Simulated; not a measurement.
The elements of this relaxed trial crystal are hidden behind letters.

```
lattice vectors (Å)
   3.8133    0.0000    0.0000
   0.0000    3.8133    0.0000
   0.0000    0.0000    3.8133
fractional positions
X 0.5000 0.5000 0.5000
X 0.0000 0.0000 0.0000
Z 0.5000 0.0000 0.0000
Z 0.0000 0.5000 0.0000
Z 0.0000 0.0000 0.5000
```

Computed with DFT PBE, scalar-relativistic, plane waves, PAW. The final run on the 5-atom cell used 420 eV, a Γ-centred 10×10×10 mesh, 0.10 eV smearing and collinear spin.

| Quantity | Value |
| --- | --- |
| Space group | Pm-3m (No. 221) |
| Conventional cell | a = 3.813 Å |
| Volume per atom | 11.09 Å³ |
| Density | 5.35 g/cm³ |
| Formation energy | −0.18 eV/atom |
| Gap on the 10×10×10 mesh of the 5-atom cell | 0 eV (a metal) |
| Net moment per atom | 0.16 μB |

Energies are uncorrected and count from the elements' standard states at the same level.

Problem. X is a d-block element of period 4 and Z is a p-block element of period 2. Which elements are they?

Solution. X = Zn, Z = O, so the formula is Zn2O3. Density times volume gives a mean mass of 5.35 × 11.09/1.6605 = 35.7 u per atom, and this set has 35.8 u. Among the elements that the hints allow, noble gases aside, only these give it. 

The magnetic state reached may not be the lowest. Symmetry constrained the relaxation, so the result can be a saddle point. Another cell of Zn2O3 relaxed alike but without spin, in R-3m, lies 0.72 eV/atom lower, so this cell isn't the stable form at this level.

Wall time of the runs with 5 atoms in the input, where recorded: PBE single point, 4.1 s; PBE cell relaxation (2 runs), 43 to 91 s each. They ran on one thread of Arm Neoverse V1. Launch command: `dft run input.yaml --threads 1 --pin off --max-ram 2560MiB --backend cpu --events-out ev --progress --plain --runs-dir out`. This isn't a like-for-like benchmark. The hosts were shared with other jobs. The program was a development build.
